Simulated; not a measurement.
K3Sb in space group Fm-3m (No. 225; K on 4b, K on 8c, Sb on 4a), the unnamed program at the r²SCAN level (PAW). The conduction-band minimum lies at Γ, with 1 equivalent valley. Second derivatives d²E/dk² of the lowest band at one valley (eV·Å²), along Cartesian directions:

```json
[
 {"direction": "[100]", "d²E/dk²": "46.82"},
 {"direction": "[010]", "d²E/dk²": "46.82"},
 {"direction": "[001]", "d²E/dk²": "46.82"},
 {"direction": "[110]", "d²E/dk²": "46.83"},
 {"direction": "[101]", "d²E/dk²": "46.83"},
 {"direction": "[011]", "d²E/dk²": "46.83"}
]
```

Find the principal effective masses, the density-of-states mass and the conductivity mass.

Off-diagonal terms follow from H_xy = H[110] − (H_xx + H_yy)/2, and m*/mₑ = 7.620 eV·Å² over each eigenvalue: 0.16, 0.16, 0.16. One valley's DOS mass (m₁m₂m₃)^(1/3) = 0.16, conductivity mass 3/(Σ 1/mᵢ) = 0.16 mₑ.

What effective density of states Nc follows at 300 K for parabolic valleys?

Nc = 2.509e19 × 1 × (0.16)^(3/2) ≈ 1.6e18 cm⁻³.

The first step of the workflow began from a Materials Project structure, measured or hypothetical; the Crystallography Open Database files this formula in space group No. 225, but the cells were not matched. Whether it is the stable phase at ambient conditions was not checked. The cell was relaxed with r²SCAN under the symmetry of its start; whether a distortion lowers the energy is not shown. Scalar-relativistic: spin–orbit coupling is off unless named, which matters more the heavier the elements.

Potentials: the later of the program's two PAW sets.

Edges and masses are those of Kohn–Sham bands, whose gap is no quasiparticle gap.
